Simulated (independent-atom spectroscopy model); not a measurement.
Model calculation of the angle-resolved photoelectron peak ratio of a uniform film on a substrate, with effective attenuation lengths from TPP-2M inelastic mean free paths (nominal band gaps) corrected for elastic scattering by the single-scattering albedo, Dirac-Hartree-Slater cross sections, magic-angle geometry in the dipole approximation. Angles are from the surface normal. Film Cr (7.1 g/cm³) on Si (2.33 g/cm³), photon energy 9251.7 eV, peaks Cr 1s (film) and Si 1s (substrate).

Attenuation lengths: 3.91 nm for the film peak in the film, 8.10 nm for the substrate peak in the film and 12.1 nm in the substrate.

Q: The model is R = R∞·[1 − exp(−d/(L_f cos θ))]/exp(−d/(L_s cos θ)), with L_f and L_s the lengths of the film and substrate peaks in the film, and R∞ = 3.872 the ratio of the two bulk signals. How thick is the film?

```tsv
emission angle (°)	film/substrate ratio
0	0.663
10	0.673
20	0.705
30	0.765
40	0.865
45	0.937
50	1.03
55	1.16
```

A: d = 0.67 nm. At normal emission 1 − exp(−d/L_f) = 0.158 and exp(−d/L_s) = 0.921, which gives R ≈ 0.663.
